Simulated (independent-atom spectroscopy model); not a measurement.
X-ray reflectivity of La₂O₃ / IrO₂ / BaTiO₃ / GaAs

Simulated: specular X-ray reflectivity by Parratt recursion with Névot-Croce roughness and Henke factors; no beam divergence or background; θ is the grazing angle of incidence, not 2θ. Photon energy 6930.3 eV; layers from the top.

| layer | density (g/cm³) | thickness (nm) | roughness of its top (nm) |
| --- | --- | --- | --- |
| La₂O₃ | 6.2 | 42 | 0.82 |
| IrO₂ | 10.87 | 15.3 | 0.36 |
| BaTiO₃ | 5.92 | 1.64 | 0.55 |
| GaAs | 5.32 | substrate | 0.55 |

(θ (°), log₁₀ R): (0.070, -0.03), (0.090, -0.04), (0.110, -0.05), (0.130, -0.06), (0.150, -0.07), (0.170, -0.08), (0.190, -0.10), (0.210, -0.11), (0.230, -0.13), (0.250, -0.15), (0.270, -0.17), (0.290, -0.20), (0.310, -0.23), (0.330, -0.28), (0.350, -0.36), (0.370, -0.47), (0.390, -0.63), (0.410, -0.81), (0.430, -1.04), (0.450, -1.03), (0.470, -1.21), (0.490, -1.69), (0.510, -1.35), (0.530, -1.35), (0.550, -1.88), (0.570, -1.97), (0.590, -1.83), (0.610, -1.85), (0.630, -1.84), (0.650, -2.13), (0.670, -2.86), (0.690, -2.14), (0.710, -1.91), (0.730, -2.16), (0.750, -3.01), (0.770, -2.75), (0.790, -2.41), (0.810, -2.50), (0.830, -2.66), (0.850, -2.69), (0.870, -2.97), (0.890, -3.59), (0.910, -2.84), (0.930, -2.52), (0.950, -2.62), (0.970, -3.29), (0.990, -3.95), (1.010, -2.92), (1.030, -2.78), (1.050, -3.04), (1.070, -3.68), (1.090, -3.83), (1.110, -3.63), (1.130, -3.67), (1.150, -3.43), (1.170, -3.22), (1.190, -3.33), (1.210, -4.02), (1.230, -4.24), (1.250, -3.36)

The reflectivity stays below one half from 0.35° on. Away from its ends the grid shows 9 minima deeper than 0.02 in log₁₀ R, and log₁₀ R is -3.4 at 1.25°.
